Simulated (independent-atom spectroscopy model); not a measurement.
k-ratios are calculated against notional pure-element standards by Monte Carlo with 8000 tracks; absorption is included, secondary fluorescence is not, and H to Be give no line.

Task: At 15 keV and take-off angle 52.5° a compound of density 11.072 g/cm³ gives the k-ratios Sn Lα 0.566, Os Mα 0.353. It holds only these elements. What is its simplest formula?

Result: The composition follows by iterating the matrix correction: Sn₇Os₃, with mass fractions Sn 59.3 %, Os 40.7 %. The matrix corrections, mass fraction over k-ratio, are Sn 1.05, Os 1.15; the escaping fractions of the generated X-rays are Sn 0.85, Os 0.72.

Run: 0.61 s of CPU time on 1 thread of Intel(R) Xeon(R) Processor @ 2.60GHz (shared host), peak memory 0.87 GiB. The time includes the standards where they had not yet been cached.
